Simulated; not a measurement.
Ni$_{3}$C:
```
Ni3C
1.0
    2.26532     1.30788     4.26714
   -2.26532     1.30788     4.26714
    0.00000    -2.61577     4.26714
Ni C
6 2
Cartesian
 -0.78400  -1.30788   5.33393
  1.52466  -0.02503   5.33393
 -0.74066   1.33291   5.33393
  0.78400   1.30788   7.46750
 -1.52466   0.02503   7.46750
  0.74066  -1.33291   7.46750
  0.00000   0.00000   6.40071
  0.00000   0.00000   0.00000
```

Relaxed with PBEsol. Special points in fractions of this cell's reciprocal vectors: Γ (0.000, 0.000, 0.000); T (0.500, 0.500, 0.500); H2 (0.771, 0.229, 0.500); H0 (0.500, -0.229, 0.229); L (0.500, 0.000, 0.000); S0 (0.365, -0.365, 0.000); S2 (0.635, 0.000, 0.365); F (0.500, 0.000, 0.500).

**Question.** List the band energies nearest the Fermi level at these points for the unnamed program at the PBEsol level (PAW).

**Answer.** In eV from the Fermi level; about four levels below and three above (degenerate sets whole), none deeper than 8.9 eV; points with the same levels are listed once.

```tsv
k	below	above
Γ	-1.01 -1.01 -0.85 -0.85	0.06 0.06 1.15
T	-0.90 -0.90 -0.90 -0.90	0.65 0.65 0.65 0.65
H2	-0.77 -0.77 -0.70 -0.70	0.54 0.54 2.13 2.13
L	-0.75 -0.75 -0.48 -0.48	0.32 0.32 1.60 1.60
S0	-0.81 -0.73 -0.47 -0.13	1.35 1.55 2.22
F	-0.76 -0.55 -0.53 -0.42	0.10 0.66 1.76
```

Space group R-3c. The workflow started from an entry of the Crystallography Open Database (COD). Whether it is the stable phase at ambient conditions was not checked. The PBEsol relaxation kept the symmetry of its start; its stability against distortions is not shown here. The workflow began spin-polarised and lost its moments.

Potentials: the later of the program's two PAW sets.
